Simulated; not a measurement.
TiO2 (rutile, P4_2/mnm) under volume change, DFT-r²SCAN with PAW potentials, shape and atoms relaxed at each volume.

```
V (Å³/atom)  E − E(relaxed) (meV/atom)  P (GPa)  gap on the k-mesh (eV)
-----------  -------------------------  -------  ----------------------
9.466                             72.8    27.29                    2.37
9.778                             30.4    16.59                    2.31
10.090                             7.1     7.56                    2.26
10.402                             0.0     0.00                    2.22
10.714                             6.3    -6.29                    2.20
11.026                            23.7   -11.40                    2.20
11.339                            50.0   -15.43                    2.22
```

**Question.** What does a third-order Birch–Murnaghan fit give for V₀, B₀ and B′?

**Answer.** V₀ = 10.40 Å³/atom, B₀ = 226 GPa, B′ = 5.2.

Symmetry was held in the r²SCAN relaxation. No spin polarisation was allowed.

Potentials: the later of the program's two PAW sets.
